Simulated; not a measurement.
# CdAg: stiffness from a series of strains

```
CELL_PARAMETERS angstrom
3.33000 0.00000 0.00000
0.00000 3.33000 0.00000
0.00000 0.00000 3.33000
ATOMIC_POSITIONS crystal
Cd 0.50000 0.50000 0.50000
Ag 0.00000 0.00000 0.00000
```

Atom numbers follow the list: Cd1, Ag2.

The conventional cell has a = 3.330 Å, b = 3.330 Å, c = 3.330 Å, α = 90.00°, β = 90.00°, γ = 90.00°. Cd (atom 1) is surrounded by 8 Ag at 2.88 Å. Around Ag (atom 2) lie 8 Cd at 2.88 Å.

The cell is COD entry 9008796, as deposited and not checked against the literature; nothing was relaxed.

These are results of an electronic-structure code, DFT, PBEsol, all-electron LAPW, scalar-relativistic, not measurements.

Sampling and basis: a Γ-centred 12×12×12 k mesh, Fermi–Dirac smearing of 0.05 eV, basis error target 0.25 meV/atom, no spin polarisation.

The strain is applied along the Cartesian axes of the cell as listed (the other components stay zero). Fractional coordinates are held (clamped ions).

σ is the change of stress from the unstrained cell, whose pressure is -1.69 GPa (positive in compression); in σ tension is positive, so slopes are stress–strain coefficients at that pressure. In a metal the k mesh adds noise.

Only quantities that a quadratic follows smoothly over the whole series are listed; rougher ones are left out.

```csv
εxx = εyy,σzz (GPa),σxx (GPa)
-0.0200,-3.71,-4.06
-0.0100,-1.70,-1.93
0.0000,0.00,0.00
0.0200,2.72,3.21
```

Fit the series and read off the stiffness at zero strain.

Least-squares fits y = p0 + p1 x + p2 x² to the rows give σzz (GPa): p1 = 161, p2 = -1300; σxx (GPa): p1 = 182, p2 = -1100. So 2 C12 = 161 GPa and C11 + C12 = 182 GPa.

One run, at εxx = εyy = 0.0100, is withheld. Predict its row.

The fits give 1.49, 1.71; the run gave 1.42, 1.73.

Cost: 5 timed runs behind this (inputs of 2 atoms) took 34 to 51 s of wall time each (median 41 s), on one thread of Arm Neoverse V2 or Intel Xeon 6975P-C (Granite Rapids). Launch command: `dft run input.yaml --threads 1 --pin off --max-ram 3072MiB --backend cpu --events-out ev --progress --plain --runs-dir out`. The hosts were shared, so the times are rough. The program was a development build.
